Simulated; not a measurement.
## A decomposition energy, worked out: Mo3W

Theory: DFT PBE, scalar-relativistic, plane waves, PAW. Settings: cutoff 420 eV, Γ-centred meshes spaced at most about 0.3 Å⁻¹, and about 0.25 Å⁻¹ or finer for metals (2π included), Gaussian smearing. No spin polarisation.

The zero of energy is the elements' standard structures at the same level; no fitted shifts are applied.

Temperature and zero-point effects are left out. Spin–orbit coupling, which can matter for W, is left out.

A trial structure of Mo3W (reached from: Pr3In type (Pm-3m); relaxed: space group Pm-3m (No. 221), a = 4.011 Å) has a formation energy of 0.442 eV/atom. At its composition the lowest mixture among the elements and 1 reference phase computed alike (others may be missing) consists of these:

| phase | source | ΔE_f (eV/atom) |
| --- | --- | --- |
| Mo (solid) | element | 0.000 |
| MoW (Cmmm) | Materials Project | -0.002 |

**Question.** Write the balanced decomposition and find its energy per atom, per formula unit and per mole of formula units.

**Answer.** Balancing Mo and W gives Mo3W → 2 Mo + MoW. The left side holds 4 atoms, and the products take 2/4 (Mo) and 2/4 (MoW) of them. The mixture therefore lies at 2/4 × (0.000) + 2/4 × (-0.002) = -0.001 eV/atom. The reaction energy is -0.001 − (0.442) = -0.443 eV/atom. Times 4 atoms that is -1.772 eV per Mo3W, and times 96.485 it is -171 kJ per mole of Mo3W. Decomposition is downhill, so the trial structure is unstable against this mixture.
